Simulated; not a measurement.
WS2 in space group P6_3/mmc (No. 194; W on 2d, S on 4f) at seven volumes, the unnamed program at the r²SCAN+D4 level (PAW), shape and atoms relaxed at each. One row is withheld.

| V (Å³/atom) | P (GPa) |
|---|---|
| 16.586 | ? |
| 17.133 | 3.44 |
| 17.680 | 1.43 |
| 18.227 | 0.01 |
| 18.773 | -0.89 |
| 19.320 | -1.38 |
| 19.867 | -1.54 |

Question: Fit the shown pressures and predict the withheld one.

Answer: P = (3/2)B₀(x^(7/2) − x^(5/2))[1 + (3/4)(B′ − 4)(x − 1)] with x = (V₀/V)^(2/3). Least squares on the six rows gives V₀ = 18.231 Å³/atom, B₀ = 37.2 GPa, B′ = 14.11. At V = 16.586, x = 1.0651 and P = 6.35 GPa. The run itself gave 6.23 GPa.

The r²SCAN+D4 relaxation kept the symmetry of its start; phonons on a q-mesh show no instability. No spin polarisation was allowed. Spin–orbit coupling is left out wherever it is not named.

Potentials: the later of the program's two PAW sets.
